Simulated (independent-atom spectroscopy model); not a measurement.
Simulated survey. Each area is atoms × Dirac-Hartree-Slater cross section × dipole angular factor (unpolarised light) × TPP-2M mean free path, with flat transmission and tabulated elemental binding energies, so there are no chemical shifts. The TPP-2M gap parameter is set to 0, which shortens the paths if the solid is an insulator. At this photon energy non-dipole terms are ignored and TPP-2M is extrapolated. Listed are full shells bound by more than 14 eV, with kinetic energy above 150 eV and area above 1 % of the strongest (a doublet is listed only if both partners pass the cuts on binding and kinetic energy, and then whole if its stronger partner passes 1 %); Auger lines and the 2s levels of N, O and F are left out, and shallow levels are bands in real solids. Conditions: photon energy 9251.7 eV, 45° between source and analyser; density 2.431 g/cm³.

Problem. Which composition gives this spectrum?

```
binding energy (eV)  relative intensity
              200.0                 1.8
              202.0                0.92
              270.0                 9.0
              685.4                 9.9
             2822.0               100.0
```

In this model the signal per atom, relative to the largest, is 1.00 for the peak at 2822.0, 0.0986 for the peak at 685.4.

A. ClF
B. ClF₃
C. ClF₅
D. Cl₂F

Solution. A. Assignments: 200.0 Cl 2p3/2, 202.0 Cl 2p1/2, 270.0 Cl 2s, 685.4 F 1s, 2822.0 Cl 1s. Intensity over signal per atom gives Cl 100.0/1.00 ≈ 100, F 9.9/0.0986 ≈ 100, in the ratio 1 : 1.
